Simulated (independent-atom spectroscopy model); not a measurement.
PrYMg₆: ion backscattering

Material: PrYMg₆, density 3.135 g/cm³ (from a DFT-relaxed cell). Simulated ion backscattering from a thin film (Rutherford cross sections with L'Ecuyer screening, mean atomic weights, no energy loss or resonances); ideal resolution, and atoms about as light as the ion give no peak.

Conditions: 3 MeV ⁷Li ions, scattering angle 165°.

| energy (keV) | assignment | relative intensity | kinematic factor | cross section (b/sr) |
| --- | --- | --- | --- | --- |
| 932 | Mg | 21.3 | 0.3108 | 0.163 |
| 2198 | Y | 43.6 | 0.7328 | 2.00 |
| 2466 | Pr | 100.0 | 0.8221 | 4.59 |
